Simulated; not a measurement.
Mg3ZnO4:
```yaml
crystal:
  lattice:
    - [4.17477, 0.00000, 0.00000]
    - [0.00000, 4.17477, 0.00000]
    - [0.00000, 0.00000, 4.17477]
  atoms:
    - { symbol: Mg, position: [0.00000, 0.50000, 0.50000] }
    - { symbol: Mg, position: [0.50000, 0.00000, 0.50000] }
    - { symbol: Mg, position: [0.50000, 0.50000, 0.00000] }
    - { symbol: Zn, position: [0.00000, 0.00000, 0.00000] }
    - { symbol: O, position: [0.50000, 0.00000, 0.00000] }
    - { symbol: O, position: [0.00000, 0.50000, 0.00000] }
    - { symbol: O, position: [0.00000, 0.00000, 0.50000] }
    - { symbol: O, position: [0.50000, 0.50000, 0.50000] }
```

Cartesian axes are those of the cell as given.

Q: Give the high-frequency dielectric tensor and the Born effective charge tensors of the independent atoms from DFPT, the unnamed program at the LDA level (PAW).

A: 
ε∞:
```
3.70  0.00  0.00
0.00  3.70  0.00
0.00  0.00  3.70
```
Z* of atom 1 (Mg), rows: field, columns: displacement, in e:
```
1.97  0.00  0.00
0.00  2.00  0.00
0.00  0.00  2.00
```
Z* of atom 4 (Zn), rows: field, columns: displacement, in e:
```
2.34  0.00  0.00
0.00  2.34  0.00
0.00  0.00  2.34
```
Z* of atom 5 (O), rows: field, columns: displacement, in e:
```
-2.50   0.00   0.00
 0.00  -1.93   0.00
 0.00   0.00  -1.93
```
Z* of atom 8 (O), rows: field, columns: displacement, in e:
```
-1.95   0.00   0.00
 0.00  -1.95   0.00
 0.00   0.00  -1.95
```

Space group Pm-3m. The first step of the workflow began from a Materials Project structure, measured or hypothetical; the Crystallography Open Database copy checked does not list it. With Mg and Zn taken as one species the cell has the higher symmetry Fm-3m, so it may be an ordered model of a mixed-site phase. Whether it is the stable phase at ambient conditions was not checked. The cell was relaxed with LDA under the symmetry of its start; phonons on a q-mesh show no instability.

Potentials: the later of the program's two PAW sets.
